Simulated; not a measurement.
Relaxed-ion elastic tensor of Mg$_{2}$SnO$_{4}$ (spinel, space group No. 227) in GPa (Voigt order), the unnamed program at the PBEsol level (PAW); density 4.86 g/cm³, 11.29 Å³ per atom.

```csv
,1,2,3,4,5,6
1,200,124,124,0.0,0.0,0.0
2,124,200,124,0.0,0.0,0.0
3,124,124,200,0.0,0.0,0.0
4,0.0,0.0,0.0,96.3,0.0,0.0
5,0.0,0.0,0.0,0.0,96.3,0.0
6,0.0,0.0,0.0,0.0,0.0,96.3
```

Task: Is the crystal mechanically stable?

Result: Yes: the smallest eigenvalue of C is 75.9 GPa.

Task: Work out the Voigt, Reuss and Hill averages.

Result: K_V = 150, K_R = 150, K_H = 150; G_V = 73.0, G_R = 59.6, G_H = 66.3 GPa.

Task: Give Young's modulus, Poisson's ratio, Pugh's ratio and the universal anisotropy index.

Result: E = 9KG/(3K + G) = 173 GPa; ν = 0.31; K/G = 2.26 (ductile by the Pugh limit of 1.75); A_U = 5G_V/G_R + K_V/K_R − 6 = 1.12.

Task: Estimate the sound speeds and the Debye temperature.

Result: v_l = √((K + 4G/3)/ρ) = 7000 m/s, v_t = √(G/ρ) = 3690 m/s, mean 4130 m/s; Θ = (h/k)(3n/4πV)^(1/3) v_m = 548 K.

Task: Give the Zener ratio and Young's modulus along [100], [110] and [111].

Result: A = 2C44/(C11 − C12) = 2.54; 1/E = S11 − 2(S11 − S12 − S44/2)Γ with Γ = 0, 1/4, 1/3 gives 105, 181, 238 GPa.

Task: Solve the Christoffel equation for the three sound speeds along [100], [110], [111].

Result: Eigenvalues of C_ijkl n_j n_l equal ρv². In km/s, slowest first: [100] 4.45, 4.45, 6.42; [110] 2.80, 4.45, 7.29; [111] 3.44, 3.44, 7.56.

Space group Fd-3m (spinel). A made-up cell: these elements were put on the sites of a structure type; the Crystallography Open Database copy checked does not list it. Its standing as an ambient phase is unchecked. Symmetry was held in the PBEsol relaxation; its stability against distortions is not shown here. Scalar-relativistic: spin–orbit coupling is off unless named, which matters more the heavier the elements.

Potentials: the earlier of the program's two PAW sets. The files were generated under PBE; for other functionals the program regenerates the frozen cores, and for LDA and PBEsol the local potential too.
